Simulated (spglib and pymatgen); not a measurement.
```cif
data_Pd2Ti4
_chemical_formula_sum 'Ti4 Pd2'
_space_group_name_H-M_alt 'I4/mmm'
_space_group_IT_number 139
_space_group_name_Hall '-I 4 2'
_cell_length_a 3.10743
_cell_length_b 3.10743
_cell_length_c 9.91463
_cell_angle_alpha 90.000
_cell_angle_beta 90.000
_cell_angle_gamma 90.000
loop_
_atom_site_label
_atom_site_type_symbol
_atom_site_symmetry_multiplicity
_atom_site_Wyckoff_symbol
_atom_site_fract_x
_atom_site_fract_y
_atom_site_fract_z
_atom_site_occupancy
Ti1 Ti 4 e 0.00000 0.00000 0.33568 1
Pd1 Pd 2 a 0.00000 0.00000 0.00000 1
```

Task: What layers does a cut along (100) meet, and what is the surface unit cell?

Result: Surface mesh 3.107 Å × 9.915 Å, angle 90.0°, area 30.81 Å². The stacking repeats (up to a lateral shift) every 1.554 Å. Layers (atoms within 0.1 Å grouped), per mesh:

| layer | height (Å) | atoms | gap to next (Å) |
|---|---|---|---|
| 1 | 0.00 | Pd Ti2 | 1.55 |

The structure is the DFT-relaxed one (GGA, GGA+U or r2SCAN) of Materials Project entry mp-13164. Worked out with spglib and pymatgen to 0.01 Å.
